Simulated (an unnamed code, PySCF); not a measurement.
Q: A design asks for highest occupied level -18 to -12 eV (PBE0/def2-TZVPD, PySCF); vertical ionisation energy (to the doublet) 14 to 19 eV (CCSD(T)/CBS(def2-TZVPPD,def2-QZVPPD), the unnamed code). Name some substances that qualify.

A: This is not unique; some that fit are

| substance | highest occupied level | vertical ionisation energy (to the doublet) | conditions |
|---|---|---|---|
| ClPb+ (SMILES [Cl][Pb+]) | -14.58 eV | 17 eV | gas phase, geometry B3LYP-D3(BJ)/def2-TZVP; geometry B3LYP-D3(BJ)/def2-TZVP (unnamed code). Frozen core, no spin-orbit coupling |
| ISn+ (SMILES [Sn+][I]) | -13.37 eV | 15.61 eV | gas phase, geometry B3LYP-D3(BJ)/def2-TZVP; geometry B3LYP-D3(BJ)/def2-TZVP (unnamed code). Frozen core, no spin-orbit coupling |

Stability and synthesis are not judged here.
